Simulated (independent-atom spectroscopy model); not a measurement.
# Ion backscattering of Yb₂SnGe₂

Material: Yb₂SnGe₂, density 8.489 g/cm³ (from a DFT-relaxed cell). Calculated for a thin film: kinematic factor at the mean atomic weight, Rutherford cross section in the laboratory frame with L'Ecuyer screening, area = atoms × cross section. Energy loss, isotope splitting and nuclear resonances are left out, resolution is ideal, and atoms about as light as the ion give no peak.

Conditions: 1.5 MeV ⁴He ions, scattering angle 170°.

```csv
energy (keV),assignment,relative intensity,kinematic factor,cross section (b/sr)
1205,Ge,21.1,0.8033,2.36
1312,Sn,25.7,0.8747,5.76
1368,Yb,100.0,0.9123,11.2
```

Task: How do the shares of the listed intensity compare with the atomic fractions?

Result: Yb: 68.2 % of the intensity, 40.0 % of the atoms; Sn: 17.5 % of the intensity, 20.0 % of the atoms; Ge: 14.4 % of the intensity, 40.0 % of the atoms. The Rutherford cross section grows roughly as Z².
